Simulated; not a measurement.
Method: PBE, scalar-relativistic; collinear spin; PAW, 420 eV, 14×14×14 k-mesh, Gaussian smearing of 0.05 eV. The datasets are the program's generated set soft_2.

The calculation on XIr2, where X is one element, gave:

* Space group: I4/mmm (No. 139)
* Conventional cell: a = 3.611 Å, b = 3.611 Å, c = 8.667 Å, α = 90.00°, β = 90.00°, γ = 90.00°
* Volume: 18.84 Å³/atom
* Band gap: zero (metallic)
* Density of states at the Fermi level: 1.5 states/(eV·atom)
* Magnetic state: non-magnetic
* Site spin moments: none
* Bader charges: X 1.55; Ir -0.78 e
* f electrons (orthogonalised atomic orbitals): X 1.72
* Formation energy from the elements (0 K, uncorrected): -0.47 eV/atom

Sites: X on 2a, Ir on 4e.

**Question.** Which element is X?
A. Ac
B. Pa
C. At
D. Fr

**Answer.** B. X is Pa, so the compound is PaIr2.

This is a trial structure made by placing the elements on a prototype's sites, so it needn't be the stable form.

These numbers lack spin–orbit coupling. The run wasn't fully tested for a lower electronic state.

Cost: the run behind this (3 atoms in its input, 2 SCF iterations) needed 3.5 min of wall time on 2 threads (processor not recorded). The program was a development build.
